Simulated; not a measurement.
What does the program print for the nuclei with this input?

The cell is a Materials Project structure (computed, not necessarily an observed phase), atoms as given.

```yaml
crystal:
  lattice:
    - [4.4750112841, 0.0, 0.0]
    - [-0.0051652096, 9.9339979351, 0.0]
    - [-0.0463536949, -1.0909121286, 11.2930492661]
  atoms:
    - { symbol: Li, position: [0.20433, 0.756082, 0.35924] }
    - { symbol: Se, position: [0.292698, 0.11748, 0.261393] }
    - { symbol: Se, position: [0.796922, 0.290375, 0.911727] }
    - { symbol: Se, position: [0.215243, 0.710027, 0.079188] }
    - { symbol: Se, position: [0.702793, 0.882243, 0.740655] }
    - { symbol: Au, position: [0.011513, 0.412278, 0.184328] }
    - { symbol: Au, position: [0.003813, 0.00168, 0.998971] }
    - { symbol: Au, position: [0.991319, 0.59026, 0.81242] }
    - { symbol: Au, position: [0.98599, 0.0007, 0.50022] }
    - { symbol: Cl, position: [0.647995, 0.514988, 0.670822] }
    - { symbol: Cl, position: [0.331118, 0.512485, 0.333144] }
    - { symbol: Cl, position: [0.716543, 0.790952, 0.452477] }
    - { symbol: Cl, position: [0.286001, 0.19271, 0.534047] }
    - { symbol: O, position: [0.346493, 0.038178, 0.118918] }
    - { symbol: O, position: [0.316399, 0.653564, 0.936496] }
    - { symbol: O, position: [0.983562, 0.220208, 0.245392] }
    - { symbol: O, position: [0.919217, 0.822007, 0.062931] }
    - { symbol: O, position: [0.945186, 0.599461, 0.127114] }
    - { symbol: O, position: [0.093696, 0.179621, 0.932327] }
    - { symbol: O, position: [0.696072, 0.344509, 0.056363] }
    - { symbol: O, position: [0.016077, 0.778425, 0.75416] }
    - { symbol: O, position: [0.107061, 0.979743, 0.321178] }
    - { symbol: O, position: [0.062156, 0.406456, 0.870711] }
    - { symbol: O, position: [0.65454, 0.961997, 0.882782] }
    - { symbol: O, position: [0.895486, 0.01232, 0.680379] }
kpoints:
  mp_grid: { grid: [8, 4, 3] }
scf:
  occupations: { method: fermi_dirac, width: 0.05 }
hamiltonian:
  xc: r2scan
  pseudopotentials: { kind: paw }
output:
  forces: true
  stress: true
  populations: true
  efg:
    quadrupole_moments_barn: { Li: -0.0401, Au: 0.547, Cl: -0.08112, O: -0.02558 }
    contact_densities: true
  write_density: true
  write_potential: true
  elf: true
  volumetric_format: npy
```

```sh
dft run input.yaml --threads 2 --pin off --max-ram 5120MiB --backend cpu --events-out ev --progress --plain --runs-dir out
```

Of the output, the block on the nuclei alone is shown; the set-up, the SCF iterations, energies, forces and stress are cut. One atom of each set with nearly equal values is shown.

```
--- PAW observables at the nuclei: V_zz in 10²¹ V/m², potentials from the cell's mean, atoms counted from 1 ---
  atom   1  Li V_zz =    +0.158784   η = 0.4297   by run symmetry: allowed   C_q = -0.1540 MHz
            electrostatic potential = -166.403748 V   contact ρ = 93.867509 e/Å³
  atom   2  Se V_zz =   -32.377803   η = 0.1008   by run symmetry: allowed
            electrostatic potential = -4703.420959 V   contact ρ = 262687.770258 e/Å³
  atom   3  Se V_zz =   -31.848923   η = 0.0952   by run symmetry: allowed
            electrostatic potential = -4703.672962 V   contact ρ = 262684.870937 e/Å³
  atom   4  Se V_zz =   -32.157290   η = 0.0521   by run symmetry: allowed
            electrostatic potential = -4703.455317 V   contact ρ = 262681.130713 e/Å³
  atom   5  Se V_zz =   -32.588520   η = 0.1555   by run symmetry: allowed
            electrostatic potential = -4703.507791 V   contact ρ = 262684.619097 e/Å³
  atom   6  Au V_zz =    -4.239751   η = 0.2359   by run symmetry: allowed   C_q = -56.0766 MHz
            electrostatic potential = -16443.275667 V   contact ρ = 13072747.826827 e/Å³
  atom   7  Au V_zz =    -6.280898   η = 0.5170   by run symmetry: allowed   C_q = -83.0737 MHz
            electrostatic potential = -16442.979991 V   contact ρ = 13072792.986504 e/Å³
  atom   8  Au V_zz =    +4.525260   η = 0.8258   by run symmetry: allowed   C_q = +59.8529 MHz
            electrostatic potential = -16443.018694 V   contact ρ = 13072804.867976 e/Å³
  atom   9  Au V_zz =    +2.491168   η = 0.5069   by run symmetry: allowed   C_q = +32.9492 MHz
            electrostatic potential = -16443.168511 V   contact ρ = 13072774.789299 e/Å³
  atom  10  Cl V_zz =   +30.577044   η = 0.0566   by run symmetry: allowed   C_q = -59.9760 MHz
            electrostatic potential = -1773.902670 V   contact ρ = 24063.308827 e/Å³
  atom  11  Cl V_zz =   +23.411888   η = 0.1903   by run symmetry: allowed   C_q = -45.9218 MHz
            electrostatic potential = -1773.511708 V   contact ρ = 24062.490335 e/Å³
  atom  12  Cl V_zz =   +18.400091   η = 0.3066   by run symmetry: allowed   C_q = -36.0913 MHz
            electrostatic potential = -1773.096451 V   contact ρ = 24061.731422 e/Å³
  atom  13  Cl V_zz =   +28.447989   η = 0.0520   by run symmetry: allowed   C_q = -55.8000 MHz
            electrostatic potential = -1773.853577 V   contact ρ = 24063.817872 e/Å³
  atom  14  O  V_zz =   +14.981747   η = 0.7731   by run symmetry: allowed   C_q = -9.2665 MHz
            electrostatic potential = -618.699751 V   contact ρ = 2155.620443 e/Å³
  atom  15  O  V_zz =   +14.045221   η = 0.7497   by run symmetry: allowed   C_q = -8.6873 MHz
            electrostatic potential = -618.759859 V   contact ρ = 2155.981960 e/Å³
  atom  16  O  V_zz =   +15.224040   η = 0.8715   by run symmetry: allowed   C_q = -9.4164 MHz
            electrostatic potential = -618.821185 V   contact ρ = 2155.667965 e/Å³
  atom  17  O  V_zz =   -15.303068   η = 0.9251   by run symmetry: allowed   C_q = +9.4653 MHz
            electrostatic potential = -618.783106 V   contact ρ = 2155.931971 e/Å³
  atom  18  O  V_zz =   +15.451981   η = 0.8548   by run symmetry: allowed   C_q = -9.5574 MHz
            electrostatic potential = -618.767492 V   contact ρ = 2155.946095 e/Å³
  atom  19  O  V_zz =   -15.715730   η = 0.9015   by run symmetry: allowed   C_q = +9.7205 MHz
            electrostatic potential = -618.972784 V   contact ρ = 2155.863381 e/Å³
  atom  20  O  V_zz =   +14.430095   η = 0.7648   by run symmetry: allowed   C_q = -8.9253 MHz
            electrostatic potential = -619.005228 V   contact ρ = 2155.915887 e/Å³
  atom  21  O  V_zz =   +14.726071   η = 0.9657   by run symmetry: allowed   C_q = -9.1084 MHz
            electrostatic potential = -618.779220 V   contact ρ = 2155.688185 e/Å³
  atom  22  O  V_zz =   +14.550128   η = 0.8801   by run symmetry: allowed   C_q = -8.9996 MHz
            electrostatic potential = -618.606830 V   contact ρ = 2155.462617 e/Å³
  atom  23  O  V_zz =   +15.684749   η = 0.9403   by run symmetry: allowed   C_q = -9.7014 MHz
            electrostatic potential = -618.938005 V   contact ρ = 2155.610478 e/Å³
  atom  24  O  V_zz =   +15.087530   η = 0.8066   by run symmetry: allowed   C_q = -9.3320 MHz
            electrostatic potential = -618.695950 V   contact ρ = 2155.628748 e/Å³
  atom  25  O  V_zz =   +15.043569   η = 0.8631   by run symmetry: allowed   C_q = -9.3048 MHz
            electrostatic potential = -618.875792 V   contact ρ = 2156.085787 e/Å³
```

Hardware: 2 threads of Intel Xeon Processor @ 2.50GHz (Skylake/Cascade Lake) (x86_64; 62 cores open to the job, memory cap 5.0 GiB, no GPU), a shared host with a load of 0.9 a core. Wall time 20 min, CPU time 38 min, peak memory 4 GiB.

At this cell the principal stresses reach 5 GPa in size with r2SCAN, which can matter for small gradients. The largest force is 1.0 eV/Å, so the atoms aren't at the calculated equilibrium and relaxing them would move these values. The run finds no gap above 0.1 eV (a metal, or nearly one), so the gradients can move by 10 % or more with the k-mesh. Spin–orbit coupling is left out, which by the program's warning shifts gradients at and beside heavy atoms such as Au by some per cent, and by up to a factor of two. With these PAW files V_zz is typically within 2 to 3 % of all-electron values, but misses above 10 % occur on Au, Li.
